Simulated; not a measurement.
In DFT-PBEsol with PAW potentials, Zr in the bcc (W type) structure (Im-3m) relaxes to a = 3.521 Å.

Electronic character: metallic (no gap). Gap from PBEsol with spin–orbit coupling: none (metallic).

The bulk modulus is 919 kbar. The relaxed-ion elastic constants in GPa are C11 = 88.0, C12 = 95.2, C44 = 30.3. The phonon dispersion is unstable, down to 66i cm⁻¹.

This is a known high-temperature phase of the composition, computed here at zero pressure and temperature. Symmetry was held in the PBEsol relaxation. The run is not spin-polarised. As this level gives no gap, shear constants depend on the k-mesh and smearing (Fermi–Dirac, 0.1 eV here). As this level gives no gap, phonon frequencies hold no LO–TO term and depend on the k-mesh and smearing (Fermi–Dirac, 0.1 eV here). Scalar-relativistic: spin–orbit coupling is off unless named, which matters more the heavier the elements.

Potentials: the earlier of the program's two PAW sets. The files were generated under PBE; for other functionals the program regenerates the frozen cores, and for LDA and PBEsol the local potential too.
